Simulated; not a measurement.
## PaF2 in the fluorite structure

Computed with an electronic-structure code (plane waves, PAW, 420 eV cutoff): PBE, scalar-relativistic, collinear spin, 10×10×10 k-mesh, Gaussian smearing of 0.05 eV. The datasets are the program's generated set soft_2.

```cif
data_structure
_symmetry_space_group_name_H-M 'P 1'
_symmetry_Int_Tables_number 1
_cell_length_a 4.0925
_cell_length_b 4.0925
_cell_length_c 4.0925
_cell_angle_alpha 60.000
_cell_angle_beta 60.000
_cell_angle_gamma 60.000
_cell_volume 48.47
loop_
_atom_site_label
_atom_site_type_symbol
_atom_site_fract_x
_atom_site_fract_y
_atom_site_fract_z
_atom_site_occupancy
Pa1 Pa 0.00000 0.00000 0.00000 1
F1 F 0.25000 0.25000 0.25000 1
F2 F 0.75000 0.75000 0.75000 1
```

The cell came from substitution into a structure type; whether the compound takes it is for experiment to say.

Magnetic state: ferromagnetic, site spin moments Pa 1.04 μB.

The cell above was scaled in volume, its shape and atoms being fixed by the lattice's symmetry. Energies are counted from the cell above.

The cell is relaxed to zero pressure at this level.

| V (Å³/atom) | ΔE (meV/atom) | P from the stress (GPa) |
| --- | --- | --- |
| 15.267 | 16.22 | 6.41 |
| 15.509 | 8.10 | 4.39 |
| 15.833 | 1.87 | 2.01 |
| 16.156 | 0.00 | 0.00 |
| 16.479 | 1.77 | -1.78 |
| 16.802 | 7.11 | -3.40 |
| 17.287 | 20.48 | -5.29 |
| 17.771 | 38.79 | -6.68 |

Q: Do the energies and the pressures agree? Compare −ΔE/ΔV between neighbouring points (1 meV/Å³ = 0.1602 GPa) with the mean of their pressures.

A: 
```
interval (Å³/atom)  −ΔE/ΔV (GPa)  mean P (GPa)
    15.27 to 15.51           5.4           5.4
    15.51 to 15.83           3.1           3.2
    15.83 to 16.16           0.9           1.0
    16.16 to 16.48          -0.9          -0.9
    16.48 to 16.80          -2.6          -2.6
    16.80 to 17.29          -4.4          -4.3
    17.29 to 17.77          -6.1          -6.0
```
They differ by 0.11 GPa at most.

Q: What do the two routes give for V0, B0 and B0′?

A: A third-order Birch–Murnaghan fit of the energies: V0 = 16.15 Å³/atom, B0 = 96 GPa, B0′ = 6.1. A polynomial of P in ln V, with B = −dP/d ln V at P = 0: V0 = 16.15 Å³/atom, B0 = 97 GPa, B0′ = 6.0.

The largest spin moment goes from 0.95 to 1.34 μB along the curve.

B0·V0 = 95.6 GPa × 16.15 Å³ = 9.64 eV/atom sets the scale: near the minimum ΔE ≈ ½ B0 V0 x², with x = V/V0 − 1, and a pressure of 1.0 GPa squeezes the volume by about 1 %. At the ends of the curve: x = −5.4 % predicts 14.3 meV/atom and the run gives 16.2; x = +10.1 % predicts 48.8 meV/atom and the run gives 38.8. Compression costs more and expansion less than the parabola says, since the crystal stiffens as it shrinks; B0′ measures that.

The moment grows with the volume: wider spacing narrows the bands, and exchange then polarises them more fully.

The moments change along the equation of state, so B0 holds a magnetic softening and is less sure. These numbers lack spin–orbit coupling. The run wasn't fully tested for a lower electronic state. Site moments are of spin, integrated over atomic spheres. The run is a metal.

Timing: 8 of the runs behind this (inputs of 3 atoms) needed 9 to 34 s of wall time each (median 9.7 s), on 2 threads of Arm Neoverse N1. Launch command: `dft run input.yaml --threads 2 --pin off --max-ram 3072MiB --backend cpu --events-out ev --progress --plain --runs-dir out`. The hosts were shared with other jobs. The program was a development build.
